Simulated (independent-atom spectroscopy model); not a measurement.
**Angle-resolved photoemission from 9.4 nm ZnO on Al₂O₃**

Simulated: angle-resolved photoelectron peak ratio of a uniform film on a substrate, with effective attenuation lengths from TPP-2M inelastic mean free paths (nominal band gaps) corrected for elastic scattering by the single-scattering albedo, Dirac-Hartree-Slater cross sections, magic-angle geometry in the dipole approximation. Angles are from the surface normal. Film ZnO (5.56 g/cm³) on Al₂O₃ (3.95 g/cm³), photon energy 9251.7 eV, peaks Zn 2s (film) and Al 1s (substrate).

Attenuation lengths: 10.2 nm for the film peak in the film, 9.81 nm for the substrate peak in the film and 12.7 nm in the substrate.

The ratio is R = R∞·[1 − exp(−d/(L_f cos θ))]/exp(−d/(L_s cos θ)), with L_f and L_s the first two lengths and R∞ = 1.036 the ratio of the bulk signals, which holds the third.

```csv
emission angle (°),film/substrate ratio
0,1.62
10,1.66
20,1.79
30,2.05
40,2.53
45,2.92
50,3.50
55,4.39
```
